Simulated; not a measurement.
VSb$_{2}$Se$_{4}$:
```yaml
crystal:
  lattice:
    - [3.96300, 0.00000, 0.00000]
    - [-1.98150, 3.43206, 0.00000]
    - [0.00000, 0.00000, 46.00000]
  atoms:
    - { symbol: Se, position: [0.00000, 0.00000, 0.60686] }
    - { symbol: Sb, position: [0.66667, 0.33333, 0.42669] }
    - { symbol: Se, position: [0.66667, 0.33333, 0.53007] }
    - { symbol: Sb, position: [0.33333, 0.66667, 0.57331] }
    - { symbol: Se, position: [0.33333, 0.66667, 0.46993] }
    - { symbol: V, position: [0.00000, 0.00000, 0.50000] }
    - { symbol: Se, position: [0.00000, 0.00000, 0.39314] }
```
The run is spin-polarised; directions of the spins, atom by atom: 0 0 0 0 0 ↑ 0.
The layer is periodic in x and y and isolated along z.

Relaxed with r²SCAN+D4. Special points in fractions of this cell's reciprocal vectors: Γ (0.000, 0.000, 0.000); M (0.500, 0.000, 0.000); K (0.333, 0.333, 0.000).

Task: List the band energies nearest the valence-band maximum at these points for r²SCAN+D4 (plane waves, PAW).

Result: In eV from the valence-band maximum; about four levels below and three above (degenerate sets whole), none deeper than 8.9 eV; points with the same levels are listed once.

```csv
k,below,above
Γ ↑,-1.05 -0.65 -0.65 -0.32,0.29 0.80 0.80
M ↑,-1.94 -0.92 -0.30 -0.30,0.92 1.09 1.35
K ↑,-2.10 -2.10 -0.67 -0.21 -0.21,1.52 1.52 1.72
Γ ↓,-1.83 -1.83 -1.74 -1.06,0.40 0.98 0.98
M ↓,-2.83 -2.73 -2.56 -1.88,1.00 1.17 1.79
K ↓,-3.33 -3.33 -2.91 -1.87 -1.87,1.67 1.68 1.68
```

Space group P-3m1 (MnBi2Te4-type). The layer was typed in or built on a layer type; whether it exists free-standing was not checked. Symmetry was held in the r²SCAN+D4 relaxation; whether a distortion lowers the energy is not shown. The final state is ferromagnetic, the only order run, not a proven ground state. The cell computed holds one magnetic atom, so no antiferromagnetic order was within reach. Other orbital occupations within this spin state were not tried. No Hubbard U is applied. Scalar-relativistic: spin–orbit coupling is off unless named, which matters more the heavier the elements.

Potentials: the later of the program's two PAW sets.
